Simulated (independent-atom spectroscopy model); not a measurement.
Simulated ion backscattering from a thin film (Rutherford cross sections with L'Ecuyer screening, mean atomic weights, no energy loss or resonances); ideal resolution, and atoms about as light as the ion give no peak. Conditions: 2 MeV ⁴He ions, scattering angle 120°.

**Question.** Which composition gives this spectrum?

| energy (keV) | relative intensity |
| --- | --- |
| 619 | 0.47 |
| 1631 | 85.3 |
| 1840 | 100.0 |

In this model the signal per atom, relative to the largest, is 0.00594 for the peak at 619, 0.203 for the peak at 1631, 1.00 for the peak at 1840.

A. NdCo₁₂B₆
B. Nd₅Co₂₁B₄
C. NdCo₂B₂
D. NdCo₄B₄

**Answer.** B. Assignments: 619 B, 1631 Co, 1840 Nd. Intensity over signal per atom gives B 0.47/0.00594 ≈ 80, Co 85.3/0.203 ≈ 420, Nd 100.0/1.00 ≈ 100, in the ratio 4 : 21 : 5.
